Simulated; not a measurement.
Problem. Each is relaxed and computed with plane-wave PAW LDA. Which is the only one with a gap?
(A) BaTiO3, R3m (Ba on 3a, Ti on 3a, O on 9b)
(B) InGaAs2, R3m (In on 3a, Ga on 3a, As on 3a, As on 3a)
(C) Ti3AlC, anti-perovskite
(D) Ba2As, I4/mmm (Ba on 4c, Ba on 4e, As on 4e)

Solution. A, BaTiO3, R3m (Ba on 3a, Ti on 3a, O on 9b). BaTiO3: gap 2.15 eV (indirect); Ti3AlC: metal; InGaAs2: metal in LDA, which underestimates gaps (real InGaAs alloys are semiconductors); Ba2As: metal. Not the usual ambient phase: BaTiO3, R3m (Ba on 3a, Ti on 3a, O on 9b). Standing as an ambient phase not checked: Ti3AlC, anti-perovskite; InGaAs2, R3m (In on 3a, Ga on 3a, As on 3a, As on 3a); Ba2As, I4/mmm (Ba on 4c, Ba on 4e, As on 4e). Perhaps ordered models of mixed-site phases: InGaAs2, R3m (In on 3a, Ga on 3a, As on 3a, As on 3a). All cells were relaxed under the symmetry of their starts (and spin orders); stability against distortions was not tested throughout. Rows with no word on spin ran without spin polarisation. Spin–orbit coupling is left out wherever it is not named.

Potentials: the later of the program's two PAW sets.
